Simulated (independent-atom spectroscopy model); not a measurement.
Photoelectron survey of K₃GaF₆

Material: K₃GaF₆, density 3.073 g/cm³ (from a cell in the Crystallography Open Database). Simulated survey. Each area is atoms × Dirac-Hartree-Slater cross section × dipole angular factor (unpolarised light) × TPP-2M mean free path, with flat transmission and tabulated elemental binding energies, so there are no chemical shifts. The TPP-2M gap parameter is set to 0, which shortens the paths if the solid is an insulator. At this photon energy non-dipole terms are ignored and TPP-2M is extrapolated. Listed are full shells bound by more than 14 eV, with kinetic energy above 150 eV and area above 1 % of the strongest (a doublet is listed only if both partners pass the cuts on binding and kinetic energy, and then whole if its stronger partner passes 1 %); Auger lines and the 2s levels of N, O and F are left out, and shallow levels are bands in real solids.

Conditions: photon energy 2984.3 eV, 60° between source and analyser.

Peaks as binding energy (eV) (assignment, relative intensity): 18.3 (K 3p, 3.9), 18.7 (Ga 3d, 2.6), 34.8 (K 3s, 5.9), 100.0 (Ga 3p3/2, 10.7), 103.5 (Ga 3p1/2, 5.7), 159.5 (Ga 3s, 9.0), 294.6 (K 2p3/2, 24.5), 297.3 (K 2p1/2, 12.7), 378.6 (K 2s, 43.7), 685.4 (F 1s, 100.0), 1116.4 (Ga 2p3/2, 66.8), 1143.2 (Ga 2p1/2, 34.9), 1299.0 (Ga 2s, 37.4).
